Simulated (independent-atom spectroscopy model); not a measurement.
Calculated for a thin film: kinematic factor at the mean atomic weight, Rutherford cross section in the laboratory frame with L'Ecuyer screening, area = atoms × cross section. Energy loss, isotope splitting and nuclear resonances are left out, resolution is ideal, and atoms about as light as the ion give no peak. Conditions: 1.5 MeV ⁴He ions, scattering angle 165°.

Q: Which composition gives this spectrum?

```tsv
energy (keV)	relative intensity
900	12.7
1341	100.0
```

In this model the signal per atom, relative to the largest, is 0.0635 for the peak at 900, 1.00 for the peak at 1341.

A. PrP₅
B. Pr₂P₃
C. PrP₂
D. Pr₂P

A: C. Assignments: 900 P, 1341 Pr. Intensity over signal per atom gives P 12.7/0.0635 ≈ 200, Pr 100.0/1.00 ≈ 100, in the ratio 2 : 1.
